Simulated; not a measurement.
CdS (wurtzite, P6_3mc) under volume change, the unnamed program at the PBE level (PAW), shape and atoms relaxed at each volume.

```tsv
V (Å³/atom)	E − E(relaxed) (meV/atom)	P (GPa)	gap on the k-mesh (eV)
23.693	41.7	6.23	1.33
24.475	17.5	3.79	1.26
25.256	4.1	1.74	1.18
26.037	0.0	0.00	1.11
26.818	3.7	-1.47	1.04
27.599	14.0	-2.72	0.97
28.380	29.9	-3.77	0.91
```

Problem. What does a third-order Birch–Murnaghan fit give for V₀, B₀ and B′?

Solution. V₀ = 26.04 Å³/atom, B₀ = 53.2 GPa, B′ = 4.6.

Problem. How does the gap respond to pressure near equilibrium?

Solution. dE_g/d ln V ≈ -2.4 eV, so dE_g/dP = −(dE_g/d ln V)/B₀ ≈ 44 meV/GPa (for the gap sampled on this mesh).

The cell was relaxed with PBE under the symmetry of its start; phonons on a q-mesh show no instability. Spin–orbit coupling is left out wherever it is not named.

Potentials: the later of the program's two PAW sets.
